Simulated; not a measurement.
Relaxing Li2Pd

These are results of an electronic-structure code, DFT r2SCAN, scalar-relativistic, plane waves, PAW, not measurements. (500 eV cutoff, 12×12×16 k-mesh, Gaussian smearing of 0.10 eV, no spin polarisation)

What was changed: relaxed at -2 GPa.

Command:

```bash
dft run input.yaml --threads 1 --pin off --max-ram 2560MiB --backend cpu --events-out ev --progress --plain --runs-dir out
```

Input:

```yaml
crystal:
  lattice:
    - [4.255236568, 0.0, 0.0]
    - [-2.127618284, 3.685142967, 0.0]
    - [0.0, 0.0, 2.6941474925]
  atoms:
    - { symbol: Li, position: [0.3333333333, 0.6666666667, 0.5] }
    - { symbol: Li, position: [0.6666666667, 0.3333333333, 0.5] }
    - { symbol: Pd, position: [0.0, 0.0, 0.0] }
basis:
  ecutwfc: 500
kpoints:
  mp_grid: { grid: [12, 12, 16] }
hamiltonian:
  xc: r2scan
scf:
  occupations: { method: gaussian, width: 0.1 }
output:
  forces: true
  stress: true
  eigenvalues: true
relax:
  adjacent_minimum: "off"
  f_tol: 0.008
  max_steps: 50
  cell: { stress_tol: 0.08, p_target: -2.0 }
```

F is the free energy. Steps run on the plane waves of an earlier cell, but the last one, and at times one on the way, on a freshly chosen basis, so a repeated geometry can differ a little in energy. The relaxation lowers the enthalpy F + PV at the target pressure, so F itself can rise.

Steps:

| step | F − F(1) (eV) | largest force component (eV/Å) | V (Å³/atom) | P (GPa) |
| --- | --- | --- | --- | --- |
| 1 | 0.0000 | 0.000 | 14.082 | -1.05 |
| 2 | 0.0080 | 0.000 | 14.364 | -1.95 |
| 3 | 0.0092 | 0.000 | 14.396 | -1.99 |
| 4 | 0.0086 | 0.000 | 14.396 | -1.98 |

Relaxed structure:

```xyz
3
Lattice="4.2993 0.0000 0.0000 -2.1497 3.7233 0.0000 0.0000 0.0000 2.6979" Properties=species:S:1:pos:R:3 pbc="T T T"
Li    0.0000    2.4822    1.3489
Li    2.1497    1.2411    1.3489
Pd    0.0000    0.0000    0.0000
```

The structure is hexagonal, space group P6/mmm (No. 191). Conventional cell: a = 4.299 Å, b = 4.299 Å, c = 2.698 Å, α = 90.00°, β = 90.00°, γ = 120.00°. Around Li (site symmetry -6m2) lie 5 Li at 2.48 to 2.70 Å and 6 Pd at 2.83 Å. Pd (site symmetry 6/mmm) has 2 Pd at 2.70 Å and 12 Li at 2.83 Å as nearest neighbours.

The run converged. The run took 61 s on 1 thread of Arm Neoverse V1, with other jobs on the host, peak memory 0.51 GiB.